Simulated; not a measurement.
Why doesn't this Na$_{3}$PaF$_{8}$ calculation finish?

The cell (12 atoms) is Na$_{3}$PaF$_{8}$ as an experimental structure (space group I4/mmm). Source: COD entry 1527191; the sample's temperature and pressure aren't taken into account, and it need not be the stable phase.

Computed with an electronic-structure code, DFT, r2SCAN, PAW, plane waves, scalar-relativistic.

```yaml
crystal:
  lattice:
    - [-2.7465, 2.7465, 5.485]
    - [2.7465, -2.7465, 5.485]
    - [2.7465, 2.7465, -5.485]
  atoms:
    - { symbol: Pa, position: [0.0, 0.0, 0.0] }
    - { symbol: Na, position: [0.75, 0.25, 0.5] }
    - { symbol: Na, position: [0.25, 0.75, 0.5] }
    - { symbol: F, position: [0.3489, 0.3489, 0.4726] }
    - { symbol: F, position: [0.3489, 0.8763, 0.0] }
    - { symbol: F, position: [0.8763, 0.8763, 0.5274] }
    - { symbol: F, position: [0.8763, 0.3489, 0.0] }
    - { symbol: F, position: [0.6511, 0.1237, 0.0] }
    - { symbol: F, position: [0.6511, 0.6511, 0.5274] }
    - { symbol: F, position: [0.1237, 0.6511, 0.0] }
    - { symbol: F, position: [0.1237, 0.1237, 0.4726] }
    - { symbol: Na, position: [0.5, 0.5, 0.0] }
hamiltonian:
  xc: r2scan
  pseudopotentials: { kind: paw }
basis:
  ecutwfc: 500
kpoints:
  mp_grid: { grid: [3, 3, 4] }
scf:
  occupations: { method: fermi_dirac, width: 0.03 }
  lower_state_search: "off"
  algorithm: density_mixing
  max_iter: 60
  mixing: { algorithm: anderson, ndim: 1, beta: 0.5, preconditioner: none }
output:
  forces: true
  stress: true
```

The starting density is a sum of atomic densities.

Spin–orbit coupling is left out, so orbital moments of the f shell are missing. Gaps of semilocal functionals run low against measured ones.

It took 2.7 min on 2 threads of Arm Neoverse N1, on a shared host, peak memory 0.93 GiB.

```
SCF iter   1: F=-24613.163413 eV  HF=-24627.191585 eV  |F-HF|=1.40e1  |Δ(HF+E_count)|=         —  Δρ=1.16e-1  dr2=1.72e1  dr2_τ=1.34e-1  ethr=3.10e-3  ⟨swp⟩=6.1  Hψ=2793  notcnv=0
SCF iter   2: F=-24616.556718 eV  HF=-24623.555734 eV  |F-HF|=7.00e0  |Δ(HF+E_count)|=    3.64e0  Δρ=6.72e-2  dr2=8.67e0  dr2_τ=5.58e-1  ethr=3.10e-3  ⟨swp⟩=3.3  Hψ=1949  notcnv=0  defer=43
SCF iter   3: F=-24609.038761 eV  HF=-24623.351283 eV  |F-HF|=1.43e1  |Δ(HF+E_count)|=   2.04e-1  Δρ=8.02e-2  dr2=1.57e1  dr2_τ=8.51e-1  ethr=3.10e-3  ⟨swp⟩=3.9  Hψ=2133  notcnv=0  defer=45
SCF iter   4: F=-24610.748162 eV  HF=-24627.371977 eV  |F-HF|=1.66e1  |Δ(HF+E_count)|=    4.02e0  Δρ=8.86e-2  dr2=1.82e1  dr2_τ=1.11e0  ethr=3.10e-3  ⟨swp⟩=4.1  Hψ=2252  notcnv=0  defer=52
SCF iter   5: F=-24597.941105 eV  HF=-24624.649678 eV  |F-HF|=2.67e1  |Δ(HF+E_count)|=    2.72e0  Δρ=1.10e-1  dr2=2.90e1  dr2_τ=1.62e0  ethr=3.10e-3  ⟨swp⟩=3.9  Hψ=2947  notcnv=0  defer=70
SCF iter   6: F=-24604.379234 eV  HF=-24632.486758 eV  |F-HF|=2.81e1  |Δ(HF+E_count)|=    7.84e0  Δρ=1.16e-1  dr2=3.06e1  dr2_τ=1.98e0  ethr=3.10e-3  ⟨swp⟩=5.1  Hψ=2954  notcnv=0  defer=112
SCF iter   7: F=-24592.313899 eV  HF=-24625.360112 eV  |F-HF|=3.30e1  |Δ(HF+E_count)|=    7.13e0  Δρ=1.25e-1  dr2=3.60e1  dr2_τ=2.25e0  ethr=3.10e-3  ⟨swp⟩=4.1  Hψ=2476  notcnv=0  defer=70
[... 46 iterations left out ...]
SCF iter  54: F=-24601.025886 eV  HF=-24635.424963 eV  |F-HF|=3.44e1  |Δ(HF+E_count)|=    9.85e0  Δρ=1.29e-1  dr2=3.74e1  dr2_τ=2.46e0  ethr=3.10e-3  ⟨swp⟩=3.1  Hψ=2077  notcnv=0  defer=109
SCF iter  55: F=-24591.170996 eV  HF=-24625.570602 eV  |F-HF|=3.44e1  |Δ(HF+E_count)|=    9.85e0  Δρ=1.29e-1  dr2=3.74e1  dr2_τ=2.51e0  ethr=3.10e-3  ⟨swp⟩=3.3  Hψ=2277  notcnv=0  defer=70
SCF iter  56: F=-24601.025235 eV  HF=-24635.429041 eV  |F-HF|=3.44e1  |Δ(HF+E_count)|=    9.86e0  Δρ=1.29e-1  dr2=3.74e1  dr2_τ=2.46e0  ethr=3.10e-3  ⟨swp⟩=3.4  Hψ=2142  notcnv=0  defer=109
SCF iter  57: F=-24591.211592 eV  HF=-24625.568767 eV  |F-HF|=3.44e1  |Δ(HF+E_count)|=    9.86e0  Δρ=1.29e-1  dr2=3.74e1  dr2_τ=2.51e0  ethr=3.10e-3  ⟨swp⟩=3.2  Hψ=2233  notcnv=0  defer=70
SCF iter  58: F=-24600.995432 eV  HF=-24635.409098 eV  |F-HF|=3.44e1  |Δ(HF+E_count)|=    9.84e0  Δρ=1.29e-1  dr2=3.74e1  dr2_τ=2.46e0  ethr=3.10e-3  ⟨swp⟩=10.1  Hψ=8104  notcnv=0
SCF iter  59: F=-24590.904067 eV  HF=-24625.593043 eV  |F-HF|=3.47e1  |Δ(HF+E_count)|=    9.82e0  Δρ=1.30e-1  dr2=3.77e1  dr2_τ=2.53e0  ethr=3.10e-3  ⟨swp⟩=9.5  Hψ=8611  notcnv=0
SCF iter  60: F=-24600.844627 eV  HF=-24635.550481 eV  |F-HF|=3.47e1  |Δ(HF+E_count)|=    9.96e0  Δρ=1.30e-1  dr2=3.77e1  dr2_τ=2.48e0  ethr=3.10e-3  ⟨swp⟩=9.7  Hψ=8987  notcnv=0
did not converge after 60 iterations: dr2 = 3.77e1 (threshold 1.00e-7), under the density mixer `anderson` [...]
```

Problem. Diagnose the failure and say what to change.

Solution. The run falls into a cycle of 2 steps and the residual stays around 4e+01 eV: the energy estimate swings by 10 eV, as each step overshoots and the next one undoes it. The setting at fault is “linear mixing, β 0.5, no preconditioner”: with the default settings (MSR1 mixing, preconditioner Resta) the same cell converges in 10 iterations, with a gap of 4.87 eV on the k-mesh. Simple mixing is stable only while β stays under 2 divided by the largest eigenvalue of the (preconditioned) dielectric matrix; here it overshoots. Changes that cure it: a switch to direct minimisation allowed after 20 iterations, with a limit of 100 (28 iterations); Kerker preconditioner added (43 iterations); mixing history raised to 8 (9 iterations). Makes the iteration stable but too slow for the limit: β lowered to 0.125 (not converged after 60 iterations).
